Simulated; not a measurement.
A starting guess for MgH$_{2}$:

```
CELL_PARAMETERS angstrom
      4.56180     0.00000     0.00000
      0.00000     4.56180     0.00000
      0.00000     0.00000     3.02050
ATOMIC_POSITIONS crystal
  Mg 0.00000 0.00000 0.00000
  Mg 0.50000 0.50000 0.50000
  H  0.30510 0.30510 0.00000
  H  0.19490 0.80510 0.50000
  H  0.69490 0.69490 0.00000
  H  0.80510 0.19490 0.50000
```

**Question.** What pressure and largest force component does PBE in a plane-wave PAW code find here?

**Answer.** -1.0 GPa and 0.02 eV/Å.

**Question.** Cell and atoms are relaxed under the start's symmetry. What changes?

**Answer.** The volume shrinks by 2.2 % and the energy changes by -1 meV/atom; space group P4_2/mnm. Structure at the end of this first relaxation, on a coarse k-mesh:
```
CELL_PARAMETERS angstrom
      4.51680     0.00000     0.00000
      0.00000     4.51680     0.00000
      0.00000     0.00000     3.01320
ATOMIC_POSITIONS crystal
  Mg 0.00000 0.00000 0.00000
  Mg 0.50000 0.50000 0.50000
  H  0.30465 0.30465 0.00000
  H  0.19535 0.80465 0.50000
  H  0.69535 0.69535 0.00000
  H  0.80465 0.19535 0.50000
```

The PBE relaxation kept the symmetry of its start.

Potentials: the later of the program's two PAW sets.
